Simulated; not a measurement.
CeO$_{2}$ (fluorite, Fm-3m), LDA in a plane-wave PAW code: ε∞ = 7.72, cell volume 38.47 Å³. Infrared-active transverse modes:

```tsv
ω_TO (cm⁻¹)	oscillator strength S_xx (e²/amu)
293.4	1.277
```

Question: Compute the static dielectric constant.

Answer: Each mode adds (4.921e7/V) S/ω²: 18.98. So ε0 = 26.7.

Question: What LO frequency does the Lyddane–Sachs–Teller relation give?

Answer: ω_LO = ω_TO √(ε0/ε∞) = 546 cm⁻¹.

The cell was relaxed with LDA under the symmetry of its start; phonons on a q-mesh show no instability. No spin polarisation was allowed. The 4f shell is in the valence. No Hubbard U is applied. Scalar-relativistic: spin–orbit coupling is off unless named, which matters more the heavier the elements.

Potentials: the later of the program's two PAW sets.
